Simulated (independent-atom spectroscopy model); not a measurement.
**X-ray reflectivity of ZrO₂ / Si**

Calculated: specular X-ray reflectivity by Parratt recursion with Névot-Croce roughness and Henke factors; no beam divergence or background; θ is the grazing angle of incidence, not 2θ. Photon energy 17479.3 eV; layers from the top.

```
layer  density (g/cm³)  thickness (nm)  roughness of its top (nm)
 ZrO₂             5.57            15.5                       0.12
   Si             2.33       substrate                       0.96
```

```csv
θ (°),log₁₀ R
0.08,-0.01
0.11,-0.02
0.14,-0.13
0.17,-0.71
0.2,-2.03
0.23,-1.53
0.26,-1.81
0.29,-2.59
0.32,-2.58
0.35,-2.42
0.38,-2.67
0.41,-3.17
0.44,-3.17
0.47,-3.06
0.5,-3.22
0.53,-3.53
0.56,-3.61
0.59,-3.55
0.62,-3.64
0.65,-3.83
0.68,-3.94
0.71,-3.94
0.74,-3.99
0.77,-4.11
0.8,-4.21
0.83,-4.25
0.86,-4.29
0.89,-4.37
0.92,-4.45
0.95,-4.50
0.98,-4.55
1.01,-4.61
1.04,-4.67
1.07,-4.72
1.1,-4.77
1.13,-4.82
1.16,-4.88
1.19,-4.93
1.22,-4.97
1.25,-5.02
1.28,-5.06
1.31,-5.11
1.34,-5.15
1.37,-5.20
1.4,-5.24
1.43,-5.28
1.46,-5.32
1.49,-5.37
1.52,-5.41
1.55,-5.44
```

The reflectivity stays below one half from 0.17° on. Away from its ends the grid shows 4 minima deeper than 0.02 in log₁₀ R, and log₁₀ R is -5.4 at 1.55°.
